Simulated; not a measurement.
FeBiO₃ in space group R3c (No. 161; Fe on 6a, Bi on 6a, O on 18b) under volume change, DFT-r²SCAN with PAW potentials, shape and atoms relaxed at each volume.

```
V (Å³/atom)  E − E(relaxed) (meV/atom)  P (GPa)  gap on the k-mesh (eV)
-----------  -------------------------  -------  ----------------------
11.335                            42.6    13.67                    1.68
11.709                             ___      ___                     ___
12.082                             ___      ___                     ___
12.456                             0.0    -0.01                    1.94
12.830                             3.3    -2.71                    1.99
13.203                            12.0    -4.64                    1.99
13.577                            24.5    -5.96                    1.97
```

Problem. Some entries are withheld; supply them.

Solution. 
- 12.082, E − E(relaxed) (meV/atom): 4.0
- 12.082, P (GPa): 3.58
- 12.082, gap on the k-mesh (eV): 1.88
- 11.709, E − E(relaxed) (meV/atom): 17.4
- 11.709, P (GPa): 8.11
- 11.709, gap on the k-mesh (eV): 1.80

Problem. What does a third-order Birch–Murnaghan fit give for V₀, B₀ and B′?

Solution. V₀ = 12.46 Å³/atom, B₀ = 101 GPa, B′ = 8.0.

The cell was relaxed with r²SCAN under the symmetry of its start, as lowered by the spin order. Spin order of the final state: antiferromagnetic, chosen from 4 collinear starts compared on coarse meshes (ties went to the first, and starts can fall back to one state), not a proven ground state. Textbook magnetic order: antiferromagnetic. Other orbital occupations within this spin state were not tried. No Hubbard U is applied. Spin–orbit coupling is left out wherever it is not named.

Potentials: the earlier of the program's two PAW sets. The files were generated under PBE; for other functionals the program regenerates the frozen cores, and for LDA and PBEsol the local potential too.
